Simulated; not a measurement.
BeSnN2:
```cif
data_BeN2Sn
_chemical_formula_sum 'Sn1 Be1 N2'
_space_group_name_H-M_alt 'P 1'
_space_group_IT_number 1
_cell_length_a 5.58770
_cell_length_b 5.58770
_cell_length_c 5.58770
_cell_angle_alpha 34.254
_cell_angle_beta 34.254
_cell_angle_gamma 34.254
loop_
_space_group_symop_operation_xyz
  'x, y, z'
loop_
_atom_site_label
_atom_site_type_symbol
_atom_site_fract_x
_atom_site_fract_y
_atom_site_fract_z
_atom_site_occupancy
Sn1 Sn 0.50000 0.50000 0.50000 1
Be1 Be 0.00000 0.00000 0.00000 1
N1 N 0.90299 0.90299 0.90299 1
N2 N 0.09701 0.09701 0.09701 1
```

Relaxed with PBEsol.

### Question
Which orbitals make up the states near the band edges in plane-wave PAW PBEsol?

### Answer
Top 1 eV of the valence band: N 2p 92 %. Bottom 1 eV of the conduction band: Sn 5s 22 %, N 2p 16 %, N 2s 12 %, Be 2s 10 %, outside the projected shells 37 %. Projections are on Löwdin-orthogonalised atomic valence shells; empty p or d shells of many metals are not among them.

### Question
Tabulate the density of states.

### Answer
States/eV per cell of 4 atoms, in 0.25 eV bins, energy from the valence-band maximum.

| E (eV) | total | N 2p | Sn 5p | Sn 5s |
|---|---|---|---|---|
| -7.85 | 0.00 | 0.00 | 0.00 | 0.00 |
| -7.60 | 0.00 | 0.00 | 0.00 | 0.00 |
| -7.35 | 0.00 | 0.00 | 0.00 | 0.00 |
| -7.10 | 0.36 | 0.20 | 0.00 | 0.14 |
| -6.85 | 2.15 | 1.13 | 0.01 | 0.89 |
| -6.60 | 1.24 | 0.66 | 0.00 | 0.46 |
| -6.35 | 0.96 | 0.51 | 0.00 | 0.31 |
| -6.10 | 1.05 | 0.58 | 0.00 | 0.28 |
| -5.85 | 2.03 | 1.21 | 0.01 | 0.38 |
| -5.60 | 0.21 | 0.14 | 0.00 | 0.03 |
| -5.35 | 0.36 | 0.23 | 0.10 | 0.00 |
| -5.10 | 1.28 | 0.84 | 0.33 | 0.00 |
| -4.85 | 1.76 | 1.19 | 0.41 | 0.01 |
| -4.60 | 1.54 | 1.06 | 0.32 | 0.01 |
| -4.35 | 1.36 | 0.97 | 0.25 | 0.02 |
| -4.10 | 1.15 | 0.82 | 0.19 | 0.03 |
| -3.85 | 1.11 | 0.80 | 0.18 | 0.03 |
| -3.60 | 1.15 | 0.83 | 0.18 | 0.03 |
| -3.35 | 1.70 | 1.24 | 0.28 | 0.03 |
| -3.10 | 2.31 | 1.70 | 0.39 | 0.03 |
| -2.85 | 2.44 | 1.83 | 0.38 | 0.03 |
| -2.60 | 1.96 | 1.52 | 0.29 | 0.02 |
| -2.35 | 1.49 | 1.18 | 0.19 | 0.02 |
| -2.10 | 1.40 | 1.15 | 0.14 | 0.01 |
| -1.85 | 2.26 | 1.91 | 0.14 | 0.01 |
| -1.60 | 4.72 | 4.07 | 0.16 | 0.02 |
| -1.35 | 3.47 | 3.06 | 0.11 | 0.01 |
| -1.10 | 2.06 | 1.82 | 0.09 | 0.01 |
| -0.85 | 1.96 | 1.75 | 0.07 | 0.00 |
| -0.60 | 1.96 | 1.80 | 0.05 | 0.00 |
| -0.35 | 1.69 | 1.59 | 0.03 | 0.00 |
| -0.10 | 0.89 | 0.85 | 0.01 | 0.00 |
| 0.15 | 0.00 | 0.00 | 0.00 | 0.00 |
| 0.40 | 0.00 | 0.00 | 0.00 | 0.00 |
| 0.65 | 0.00 | 0.00 | 0.00 | 0.00 |
| 0.90 | 0.00 | 0.00 | 0.00 | 0.00 |
| 1.15 | 0.00 | 0.00 | 0.00 | 0.00 |
| 1.40 | 0.00 | 0.00 | 0.00 | 0.00 |
| 1.65 | 0.02 | 0.00 | 0.00 | 0.00 |
| 1.90 | 0.09 | 0.01 | 0.00 | 0.02 |
| 2.15 | 0.27 | 0.04 | 0.01 | 0.06 |
| 2.40 | 0.39 | 0.07 | 0.02 | 0.09 |
| 2.65 | 0.51 | 0.09 | 0.02 | 0.11 |
| 2.90 | 0.66 | 0.12 | 0.04 | 0.13 |
| 3.15 | 0.85 | 0.17 | 0.05 | 0.16 |
| 3.40 | 1.21 | 0.25 | 0.08 | 0.21 |
| 3.65 | 1.36 | 0.29 | 0.11 | 0.22 |
| 3.90 | 1.53 | 0.34 | 0.13 | 0.23 |
| 4.15 | 1.15 | 0.28 | 0.09 | 0.19 |
| 4.40 | 0.67 | 0.17 | 0.08 | 0.17 |
| 4.65 | 1.43 | 0.39 | 0.15 | 0.36 |
| 4.90 | 1.98 | 0.54 | 0.20 | 0.48 |
| 5.15 | 1.57 | 0.39 | 0.20 | 0.31 |
| 5.40 | 1.00 | 0.22 | 0.11 | 0.16 |
| 5.65 | 0.79 | 0.16 | 0.08 | 0.10 |
| 5.90 | 1.20 | 0.21 | 0.19 | 0.14 |
| 6.15 | 1.75 | 0.31 | 0.30 | 0.23 |

Space group R-3m. The start of the workflow was typed in or built on a structure type; neither database checked (COD, Materials Project) lists it. Its standing as an ambient phase is unchecked. The cell was relaxed with PBEsol under the symmetry of its start; of distortions, only those at the zone centre were tested. Spin–orbit coupling is left out wherever it is not named.

Potentials: the earlier of the program's two PAW sets. The files were generated under PBE; for other functionals the program regenerates the frozen cores, and for LDA and PBEsol the local potential too.
